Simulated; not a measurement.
A starting guess for SiMo$_{2}$:

```xyz
6
Lattice="4.1015 0.0000 0.0000 -2.0508 3.5520 0.0000 0.0000 0.0000 5.0255" Properties=species:S:1:pos:R:3 pbc="T T T"
Si     0.0000     2.3680     1.2564
Si     2.0508     1.1840     3.7691
Mo     0.0000     0.0000     0.0000
Mo     0.0000     0.0000     2.5127
Mo     0.0000     2.3680     3.7691
Mo     2.0508     1.1840     1.2564
```

Problem. What pressure does PBE (plane waves, PAW) find here?

Solution. 63.2 GPa.

Problem. Cell and atoms are relaxed under the start's symmetry. What changes?

Solution. The volume grows by 20.3 % and the energy changes by -460 meV/atom; space group P6_3/mmc. Structure at the end of this first relaxation, on a coarse k-mesh:
```xyz
6
Lattice="4.4615 0.0000 0.0000 -2.2307 3.8638 0.0000 0.0000 0.0000 5.1103" Properties=species:S:1:pos:R:3 pbc="T T T"
Si     0.0000     2.5758     1.2776
Si     2.2307     1.2879     3.8327
Mo     0.0000     0.0000     0.0000
Mo     0.0000     0.0000     2.5551
Mo     0.0000     2.5758     3.8327
Mo     2.2307     1.2879     1.2776
```

The cell is a constructed one: a structure type filled with these elements; neither database checked (COD, Materials Project) lists it. Its standing as an ambient phase is unchecked. Symmetry was held in the PBE relaxation; its stability against distortions is not shown here. No spin polarisation was allowed.

Potentials: the later of the program's two PAW sets.
